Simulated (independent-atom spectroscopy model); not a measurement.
## K₃NaFeCl₆: electron backscattering and penetration

Material: K₃NaFeCl₆, density 2.273 g/cm³ (from a DFT-relaxed cell). Monte Carlo simulation with 6000 electron tracks, free-atom Dirac elastic cross sections and the Joy-Luo stopping power; no straggling, secondaries or channelling.

Input settings:

```yaml
task: "sem"
elements: ["K", "Na", "Fe", "Cl"]
counts: [3, 1, 1, 6]
density: 2.273   # g/cm^3
beam_energy: [7, 15, 30]   # keV
tilt: 30   # deg
```

Beam tilt 30° from the normal.

```
beam (keV)  backscatter coefficient  mean exit energy / beam energy  depth holding 99 % of tracks (nm)  median deposition depth (nm)  radius holding 90 % of exits (nm)
         7                     0.26                            0.68                                650                           210                                390
        15                     0.25                            0.65                               2300                           750                               1500
        30                     0.27                            0.65                               7600                          2500                               4900
```

Run: 1.6 s of CPU time on 1 thread of Intel(R) Xeon(R) Processor @ 2.60GHz (shared host), peak memory 0.87 GiB.
